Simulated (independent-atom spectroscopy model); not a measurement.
**H₅CNO₂: neutron scattering length density**

Material: H₅CNO₂, density 1.238 g/cm³ (from a DFT-relaxed cell). Calculated from tabulated bound coherent scattering lengths (real part) and cross sections, with absorption scaled as 1/v; nuclear scattering only.

Wavelength 1.798 Å, hydrogen as the natural mixture.

* Scattering length density: 1.05 × 10⁻⁶ Å⁻²
* Critical q: 0.00728 Å⁻¹
* Absorption coefficient: 0.0422 cm⁻¹
* Incoherent coefficient: 4.75 cm⁻¹
* N × coherent cross section (no crystal structure): 0.400 cm⁻¹
* 1/e length, absorption and incoherent: 2.09 mm
* X-ray scattering length density at Cu Kα (rₑNΣf₁, Henke): 11.4 × 10⁻⁶ Å⁻²
